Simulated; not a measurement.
## Profile along the Ag–Ag line in hypothetical Ag (simple cubic)

hypothetical Ag (simple cubic)

```
CELL_PARAMETERS angstrom
      2.68457     0.00000     0.00000
      0.00000     2.68457     0.00000
      0.00000     0.00000     2.68457
ATOMIC_POSITIONS crystal
  Ag 0.00000 0.00000 0.00000
```

Fields along a shortest Ag–Ag line of a {100} plane (2.68 Å), from Ag to Ag, interpolated on the slice's grid (step about 0.1 Å). Calculation: PBEsol (plane waves to 420 eV, PAW, scalar-relativistic). k mesh 17×17×17. Near the nuclei the fields are pseudised (PAW); where an atom keeps semicore shells as valence, they peak there. Ag was placed on the given prototype; in this space group it isn't among the measured cells at hand, so it is a hypothetical phase, unless it forms under other conditions; the measured ambient cells at hand have space group No. 225. Ag was relaxed with its symmetry unable to fall.

| distance from Ag (Å) | valence electron density (e/Å³) | electron localisation function |
|---|---|---|
| 0.00 | 21.16 | x |
| 0.27 | 16.30 | x |
| 0.54 | 7.43 | 0.58 |
| 0.80 | 1.91 | 0.40 |
| 1.07 | 0.49 | 0.22 |
| 1.34 | 0.30 | 0.18 |
| 1.61 | 0.49 | 0.22 |
| 1.88 | 1.91 | 0.40 |
| 2.14 | 7.43 | 0.58 |
| 2.41 | 16.30 | x |
| 2.68 | 21.16 | x |

x: too close to a nucleus for the ELF to mean much.

Density on the Ag–Ag line (2.68 Å) at its midpoint: 0.30 e/Å³. ELF at that point: 0.18.
